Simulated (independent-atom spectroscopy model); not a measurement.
## X-ray reflectivity of Be / HfN / MgO

Model calculation of the specular X-ray reflectivity by Parratt recursion with Névot-Croce roughness and Henke factors; no beam divergence or background; θ is the grazing angle of incidence, not 2θ. Photon energy 8047.8 eV; layers from the top.

```csv
layer,density (g/cm³),thickness (nm),roughness of its top (nm)
Be,1.72,2.97,0.9
HfN,13.5,6.37,0.89
MgO,3.58,substrate,0.32
```

```csv
θ (°),log₁₀ R
0.1,-0.01
0.15,-0.02
0.2,-0.03
0.25,-0.04
0.3,-0.09
0.35,-0.16
0.4,-0.25
0.45,-0.39
0.5,-0.57
0.55,-0.80
0.6,-1.09
0.65,-1.44
0.7,-1.87
0.75,-2.42
0.8,-3.25
0.85,-3.86
0.9,-3.15
0.95,-2.86
1,-2.73
1.05,-2.70
1.1,-2.73
1.15,-2.81
1.2,-2.94
1.25,-3.11
1.3,-3.34
1.35,-3.63
1.4,-3.93
1.45,-4.13
1.5,-4.13
1.55,-4.03
1.6,-3.95
1.65,-3.92
1.7,-3.94
1.75,-3.99
1.8,-4.08
1.85,-4.18
1.9,-4.29
1.95,-4.40
2,-4.49
2.05,-4.57
2.1,-4.64
2.15,-4.69
2.2,-4.73
2.25,-4.78
2.3,-4.82
2.35,-4.87
2.4,-4.93
2.45,-4.98
2.5,-5.04
2.55,-5.10
```

The reflectivity stays below one half from 0.45° on. Away from its ends the grid shows 2 minima deeper than 0.02 in log₁₀ R, and log₁₀ R is -5.1 at 2.55°.
